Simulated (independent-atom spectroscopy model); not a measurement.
# Microprobe k-ratios of ScCl₃

Material: ScCl₃, density 2.403 g/cm³ (from a cell in the Crystallography Open Database). Simulated microprobe data: single-scattering Monte Carlo (8000 tracks, Dirac elastic cross sections, Joy-Luo stopping), k-ratios against notional pure-element standards, absorption on the way out, no fluorescence or Coster-Kronig feeding. H to Be give no line.

Input settings:

```yaml
task: "epma"
elements: ["Sc", "Cl"]
counts: [1, 3]
density: 2.403   # g/cm^3
beam_energy: 10.0   # keV
take_off_angle: 40   # deg
```

Beam 10 keV at normal incidence, take-off angle 40°.

```csv
line,mass share (%),k-ratio,k / mass fraction,escaping fraction,mean depth (nm)
Sc Kα,29.7,0.275,0.93,0.95,280
Cl Kα,70.3,0.708,1.01,0.97,330
```

Run: 0.38 s of CPU time on 1 thread of Intel(R) Xeon(R) Processor @ 2.60GHz (shared host), peak memory 0.87 GiB. The time includes the standards where they had not yet been cached.
